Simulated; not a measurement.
AlCo:
```cif
data_AlCo
_chemical_formula_sum 'Co1 Al1'
_space_group_name_H-M_alt 'P 1'
_space_group_IT_number 1
_cell_length_a 2.82239
_cell_length_b 2.82239
_cell_length_c 2.82239
_cell_angle_alpha 90.000
_cell_angle_beta 90.000
_cell_angle_gamma 90.000
loop_
_space_group_symop_operation_xyz
  'x, y, z'
loop_
_atom_site_label
_atom_site_type_symbol
_atom_site_fract_x
_atom_site_fract_y
_atom_site_fract_z
_atom_site_occupancy
Co1 Co 0.00000 0.00000 0.00000 1
Al1 Al 0.50000 0.50000 0.50000 1
```

Relaxed with PBEsol.

**Question.** Which orbitals make up the states near the Fermi level in PBEsol in a plane-wave PAW code?

**Answer.** Within 0.5 eV of the Fermi level: Co 3d 77 %, Al 3p 16 %. Projections are on Löwdin-orthogonalised atomic valence shells; empty p or d shells of many metals are not among them.

**Question.** Tabulate the density of states.

**Answer.** States/eV per cell of 2 atoms, in 0.25 eV bins, energy from the Fermi level.

```
E (eV)  total  Co 3d  Al 3p  Al 3s
------  -----  -----  -----  -----
-7.85    0.33   0.02   0.15   0.11
-7.60    0.36   0.02   0.16   0.12
-7.35    0.38   0.03   0.17   0.13
-7.10    0.42   0.03   0.18   0.16
-6.85    0.46   0.04   0.18   0.18
-6.60    0.48   0.06   0.20   0.18
-6.35    0.52   0.09   0.21   0.18
-6.10    0.56   0.11   0.22   0.18
-5.85    0.61   0.15   0.23   0.19
-5.60    0.67   0.21   0.23   0.20
-5.35    0.67   0.23   0.23   0.17
-5.10    0.59   0.20   0.23   0.12
-4.85    0.59   0.20   0.24   0.10
-4.60    0.63   0.23   0.26   0.09
-4.35    0.71   0.27   0.29   0.08
-4.10    0.98   0.43   0.38   0.09
-3.85    1.86   0.98   0.67   0.09
-3.60    1.54   0.89   0.50   0.08
-3.35    1.40   0.91   0.40   0.05
-3.10    2.19   1.60   0.52   0.02
-2.85    2.84   1.99   0.78   0.01
-2.60    2.06   1.65   0.35   0.00
-2.35    1.19   0.98   0.14   0.00
-2.10    2.58   2.27   0.19   0.00
-1.85    2.71   2.48   0.12   0.01
-1.60    4.89   4.49   0.24   0.02
-1.35    5.81   5.39   0.25   0.01
-1.10    3.65   3.36   0.18   0.01
-0.85    2.24   2.05   0.12   0.00
-0.60    0.56   0.42   0.09   0.00
-0.35    0.40   0.31   0.06   0.00
-0.10    0.52   0.41   0.08   0.00
0.15     1.64   1.32   0.24   0.01
0.40     1.43   1.03   0.28   0.03
0.65     0.97   0.61   0.25   0.04
0.90     0.77   0.42   0.24   0.04
1.15     0.63   0.31   0.22   0.04
1.40     0.54   0.23   0.21   0.03
1.65     0.45   0.18   0.19   0.03
1.90     0.38   0.13   0.17   0.03
2.15     0.30   0.09   0.14   0.02
2.40     0.23   0.07   0.11   0.02
2.65     0.39   0.09   0.09   0.02
2.90     0.46   0.10   0.09   0.03
3.15     0.65   0.15   0.11   0.07
3.40     0.87   0.20   0.17   0.15
3.65     0.82   0.18   0.20   0.17
3.90     0.89   0.21   0.23   0.23
4.15     0.86   0.18   0.24   0.24
4.40     0.85   0.16   0.24   0.27
4.65     0.80   0.13   0.25   0.23
```

Space group Pm-3m (CsCl type). Symmetry was held in the PBEsol relaxation; of distortions, only those at the zone centre were tested. The workflow began spin-polarised and lost its moments.

Potentials: the earlier of the program's two PAW sets. The files were generated under PBE; for other functionals the program regenerates the frozen cores, and for LDA and PBEsol the local potential too.
